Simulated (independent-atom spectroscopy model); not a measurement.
# Electron backscattering and penetration of Al₃Ni₂Pt

Material: Al₃Ni₂Pt, density 8.371 g/cm³ (from a DFT-relaxed cell). Monte Carlo simulation with 6000 electron tracks, free-atom Dirac elastic cross sections and the Joy-Luo stopping power; no straggling, secondaries or channelling.

Beam tilt 45° from the normal.

```tsv
beam (keV)	backscatter coefficient	mean exit energy / beam energy	depth holding 99 % of tracks (nm)	median deposition depth (nm)	radius holding 90 % of exits (nm)
3	0.43	0.72	56	15	32
20	0.46	0.77	1100	290	620
30	0.48	0.77	2000	560	1200
```

Run: 1.3 s of CPU time on 1 thread of Intel(R) Xeon(R) Processor @ 2.60GHz (shared host), peak memory 0.87 GiB.
